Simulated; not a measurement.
AlIr (rock salt, Fm-3m) under volume change, DFT-PBEsol with PAW potentials, scaled uniformly.

```tsv
V (Å³/atom)	E − E(relaxed) (meV/atom)	P (GPa)
14.211	78.4	19.44
14.680	32.9	11.88
15.148	(withheld)	(withheld)
15.617	0.0	0.00
16.085	7.0	-4.65
16.554	(withheld)	(withheld)
17.022	56.7	-11.96
```

### Question
Some entries are withheld; supply them.

### Answer

- 16.554, E − E(relaxed) (meV/atom): 26.5
- 16.554, P (GPa): -8.60
- 15.148, E − E(relaxed) (meV/atom): 7.8
- 15.148, P (GPa): 5.46

### Question
What does a third-order Birch–Murnaghan fit give for V₀, B₀ and B′?

### Answer
V₀ = 15.62 Å³/atom, B₀ = 168 GPa, B′ = 4.4.

The start of the workflow was typed in or built on a structure type; neither database checked (COD, Materials Project) lists it. Whether it is the stable phase at ambient conditions was not checked. The PBEsol relaxation kept the symmetry of its start. At this level the phase is mechanically unstable. The run is not spin-polarised. Scalar-relativistic: spin–orbit coupling is off unless named, which matters more the heavier the elements.

Potentials: the earlier of the program's two PAW sets. The files were generated under PBE; for other functionals the program regenerates the frozen cores, and for LDA and PBEsol the local potential too.
